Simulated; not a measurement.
Input:

Input:
```yaml
crystal:
  lattice:
    - [2.9788457826, 0.0, 0.0]
    - [-1.4894228913, 2.5797561217, 0.0]
    - [0.0, 0.0, 5.5525895389]
  atoms:
    - { symbol: Cd, position: [0.3333333333, 0.6666666667, 0.75] }
    - { symbol: Cd, position: [0.6666666667, 0.3333333333, 0.25] }
kpoints:
  mp_grid: { grid: [16, 16, 8] }
  band_path:
    path:
      - [[0.0, 0.0, 0.0], [0.5, 0.0, 0.0], [0.3333333333, 0.3333333333, 0.0], [0.0, 0.0, 0.0], [0.0, 0.0, 0.5], [0.5, 0.0, 0.5], [0.3333333333, 0.3333333333, 0.5], [0.0, 0.0, 0.5]]  # Γ-M-K-Γ-A-L-H-A
      - [[0.5, 0.0, 0.5], [0.5, 0.0, 0.0]]  # L-M
      - [[0.3333333333, 0.3333333333, 0.5], [0.3333333333, 0.3333333333, 0.0]]  # H-K
    npoints: 12
hamiltonian:
  xc: r2scan
  dispersion: d4
  pseudopotentials: { kind: paw }
scf:
  n_extra_bands: 8
  convergence: { dr2_threshold: 0.0000000001 }
  occupations: { method: gaussian, width: 0.1 }
checkpoint: { write: metal.run }
output:
  forces: true
  stress: true
  eigenvalues: true
  cutoff_correction: 700 eV
  dos:
    e_range: [-15.0, 12.0]
    de: 0.05
    nscf_kmesh: { grid: [24, 24, 11] }
    projected: { site_lists: { cell: [Cd] } }
```

Output (shortened):

```
Pseudopotential: Cd, paw, valence charge 20
Functional definition: r2SCAN
Crystal: 2 atoms, lattice volume = 42.670 Å³
Basis set: ecut = 500 eV, 1101 PW (Γ), exchange–correlation on 96×96×180 points (64 copies of the dense FFT grid, shifted against one another)
Bands: 28, of which v1, the nominal top of the filled ones, is band 20 counted from 1 (19 counted from 0)
Symmetry: 24 space group operations
Space group: P63/mmc (ITA 194), of the structure as read, at distance tolerance 3.5e-5 Å
k-points: 150 of 2048
SCF iter   1: F=—  HF=-16536.639316 eV  |F-HF|=—  |Δ(HF+E_count)|=         —  Δρ=6.22e-3  dr2=8.35e-3  dr2_τ=1.33e-2  ethr=1.77e-3  ⟨swp⟩=5.4  Hψ=17118  notcnv=0  defer=71
preconditioner: auto → Resta (q_TF=auto, 2.699 Å⁻¹)
SCF iter   2: F=—  HF=-16536.645946 eV  |F-HF|=—  |Δ(HF+E_count)|=   6.63e-3  Δρ=3.47e-3  dr2=2.19e-3  dr2_τ=4.67e-4  ethr=2.09e-5  ⟨swp⟩=2.1  Hψ=6767  notcnv=0  defer=356
preconditioner: auto → Kerker (q_TF=auto, 2.699 Å⁻¹)
SCF iter   3: F=—  HF=-16536.646273 eV  |F-HF|=—  |Δ(HF+E_count)|=   3.27e-4  Δρ=4.86e-4  dr2=8.73e-5  dr2_τ=4.61e-6  ethr=5.47e-6  ⟨swp⟩=2.3  Hψ=5529  notcnv=0  defer=356
SCF iter   4: F=—  HF=-16536.646323 eV  |F-HF|=—  |Δ(HF+E_count)|=   5.07e-5  Δρ=1.77e-4  dr2=1.77e-5  dr2_τ=1.91e-7  ethr=2.18e-7  ⟨swp⟩=2.5  Hψ=5427  notcnv=0  defer=356
SCF iter   5: F=—  HF=-16536.646335 eV  |F-HF|=—  |Δ(HF+E_count)|=   1.21e-5  Δρ=5.64e-5  dr2=1.25e-6  dr2_τ=3.73e-8  ethr=4.43e-8  ⟨swp⟩=2.0  Hψ=5620  notcnv=0  defer=356
SCF iter   6: F=—  HF=-16536.646332 eV  |F-HF|=—  |Δ(HF+E_count)|=   3.82e-6  Δρ=2.00e-5  dr2=1.34e-7  dr2_τ=4.07e-9  ethr=3.12e-9  ⟨swp⟩=2.0  Hψ=5655  notcnv=0  defer=356
SCF iter   7: F=—  HF=-16536.646332 eV  |F-HF|=—  |Δ(HF+E_count)|=   1.01e-7  Δρ=5.57e-6  dr2=1.38e-8  dr2_τ=2.36e-10  ethr=3.34e-10  ⟨swp⟩=2.0  Hψ=5674  notcnv=0  defer=356
SCF iter   8: F=—  HF=-16536.646332 eV  |F-HF|=—  |Δ(HF+E_count)|=   5.13e-8  Δρ=1.72e-6  dr2=1.30e-9  dr2_τ=1.43e-11  ethr=3.46e-11  ⟨swp⟩=2.0  Hψ=5655  notcnv=0  defer=356
SCF iter   9: F=-16536.646332 eV  HF=-16536.646332 eV  |F-HF|=1.56e-10  |Δ(HF+E_count)|=   4.54e-9  Δρ=4.45e-7  dr2=9.12e-11  dr2_τ=8.42e-13  ethr=1.00e-12  ⟨swp⟩=7.4  Hψ=19651  notcnv=0
SCF 1 converged in 9 iterations: F = -16536.646332 eV  dr2 = 9.12e-11
NSCF: frozen V_eff on 111 k-points
NSCF: frozen V_eff on 366 k-points
SCF converged after 9 iterations
Free energy (F): -16536.646332 eV
Harris-Foulkes:  -16536.646332 eV  (|F-HF|=1.56e-10)
Internal energy: -16536.645104 eV  (E = F + TS)
E sigma→0 (E₀):  -16536.645718 eV
Entropy (-TS):   -0.001228 eV (-0.614 meV/atom)
Estimated correction to a cutoff of 700 eV: -0.006514 eV
Fermi energy:    14.926581 eV
--- Per-component energies (eV) ---
  E_band       = -829.786746
  E_kinetic    = 1011.125716
  E_local      = -5837.525222  (includes V_loc(G=0)·N_el)
  E_nonlocal   = 65.466447
  E_hartree    = 2753.527057
  E_xc         = -338.080330
  E_vxc        = -494.515583  (∫ρ·V_xc dr)
  E_paw        = -8208.543765  (= ΣΔE_a)
  E_vpaw       = -1116.602865  (= ΣTr[D̂ρ^β])
  E_aug_tail   = 0.000011  (compensation charges beyond the density's cutoff)
  E_vtau       = 35.211032  (kinetic-family band-sum trace: ∫τ·v_τ [+ j·A + Jᵃ·Aᵃ] dr)
  E_ewald      = -5981.200212
  E_disp       = -0.285263  (pairwise vdW)
  E_core_change = -1.129541  (= ΣΔE_core)
  E_smearing   = -0.001228  (= −TS)
  E_closure    =  0.000000  (closes the sum)
  Σ components = -16536.646332   (vs F -16536.646332, Δ=0.00e0)
  [band-id]    e_kinetic+e_local+e_nonlocal+2·e_hartree+e_vxc+e_vpaw+e_augmentation_tail+e_vtau = -829.786350   (vs E_band -829.786746, Δ=3.96e-4)
--- Forces (eV/Å), atoms counted from 1 ---
  atom   1  Cd     0.00000000     0.00000000     0.00000000
  atom   2  Cd     0.00000000     0.00000000     0.00000000
  max |Σ_I F_I| component: 1.85e-17 eV/Å
--- Stress (GPa, compression-positive) ---
        0.002986       0.000000       0.000000
        0.000000       0.002986       0.000000
        0.000000       0.000000       0.001427
  P = ⅓ Tr σ = 0.0025 GPa (0.025 kbar)
--- Band table (eV; the first three rows and the last of 150) ---
  k-point 0: bands = ["-91.2474", "-91.2460", "-51.3985", "-51.3757", "-51.3480", "-51.3480", "-51.3455", "-51.3455", "4.4571", "4.7632", "5.1393", "5.1393", "5.1961", "5.1961", "5.5904", "5.6516", "5.6516", "5.9274", "5.9274", "11.7807", "11.8596", …
  k-point 1: bands = ["-91.2474", "-91.2460", "-51.3976", "-51.3766", "-51.3479", "-51.3479", "-51.3456", "-51.3456", "4.4685", "4.7514", "5.1379", "5.1379", "5.1913", "5.1913", "5.6657", "5.6657", "5.6910", "5.9197", "5.9197", "10.3978", "13.4039", …
  k-point 2: bands = ["-91.2472", "-91.2462", "-51.3951", "-51.3790", "-51.3476", "-51.3476", "-51.3458", "-51.3458", "4.5012", "4.7178", "5.1362", "5.1362", "5.1785", "5.1785", "5.7037", "5.7037", "5.8966", "5.8966", "5.9922", "9.1470", "15.1369", "23.1410", …
  k-point 149: bands = ["-91.2416", "-91.2416", "-51.3912", "-51.3912", "-51.3843", "-51.3843", "-51.3769", "-51.3769", "4.9143", "4.9143", "5.1207", "5.1207", "5.3044", "5.3044", "5.5006", "5.5006", "5.9198", "5.9198", "15.2350", "15.2350", "16.8907", …
```

Space group P6_3/mmc (hcp (Mg type)). Symmetry was held in the r²SCAN+D4 relaxation. The pairwise dispersion correction was not fitted to metals. Spin–orbit coupling is left out wherever it is not named.

Potentials: the later of the program's two PAW sets.

The program is a plane-wave DFT code.
